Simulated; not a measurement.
SnTe (rock salt), map of one atom of the cell

Relaxed SnTe (rock salt):

```
SnTe
1.0
    0.00000     3.20463     3.20463
    3.20463     0.00000     3.20463
    3.20463     3.20463     0.00000
Te Sn
1 1
Direct
  0.00000   0.00000   0.00000
  0.50000   0.50000   0.50000
```

Two-dimensional scan of atom 1 (Te, nearest neighbour Sn at 3.205 Å; its periodic images, 4.5 Å or more away, move with it): u runs along (1.000, 0.000, 0.000), v along (0.000, 0.000, 1.000) (Cartesian). Cell and other atoms are fixed.

All values below come from PBE (plane waves to 420 eV, PAW, scalar-relativistic). k mesh 10×10×10 (Γ-centred), Fermi-Dirac smearing 0.05 eV. E stands for the smeared free energy. Stress and pressure are positive under compression. SnTe was relaxed with its symmetry unable to fall. Spin-orbit coupling is left out, though Te is heavy. The PAW data are the program's earlier set. ΔE is measured from the undisplaced structure. Axes are in Å.

ΔE (eV/cell), with u across and v down:

```csv
v \ u,-0.480,-0.320,-0.160,0.000,0.160,0.320,0.480
-0.480,0.392,0.241,0.179,0.164,0.179,0.241,0.392
-0.320,0.241,0.094,0.042,0.031,0.042,0.094,0.241
-0.160,0.179,0.042,0.004,0.000,0.004,0.042,0.179
0.000,0.164,0.031,0.000,0.000,0.000,0.031,0.164
0.160,0.179,0.042,0.004,0.000,0.004,0.042,0.179
0.320,0.241,0.094,0.042,0.031,0.042,0.094,0.241
0.480,0.392,0.241,0.179,0.164,0.179,0.241,0.392
```

P (GPa), with u across and v down:

```tsv
v \ u	-0.480	-0.320	-0.160	0.000	0.160	0.320	0.480
-0.480	5.47	4.07	3.35	3.13	3.35	4.07	5.47
-0.320	4.07	2.41	1.54	1.27	1.54	2.41	4.07
-0.160	3.35	1.54	0.59	0.30	0.59	1.54	3.35
0.000	3.13	1.27	0.30	0.01	0.30	1.27	3.13
0.160	3.35	1.54	0.59	0.30	0.59	1.54	3.35
0.320	4.07	2.41	1.54	1.27	1.54	2.41	4.07
0.480	5.47	4.07	3.35	3.13	3.35	4.07	5.47
```

Read from the data:

```
Quantity                                                                                                                                                                   Result
------------------------------------------------------  -------------------------------------------------------------------------------------------------------------------------
Highest place on the grid, met at several equal points  u = -0.480 Å, v = -0.480 Å; u = 0.480 Å, v = -0.480 Å; u = -0.480 Å, v = 0.480 Å; u = 0.480 Å, v = 0.480 Å (392 meV/cell)
```

(For displaced atoms, the force is minus the slope of the energy, and its curvature is a force constant, which sets phonon frequencies.)
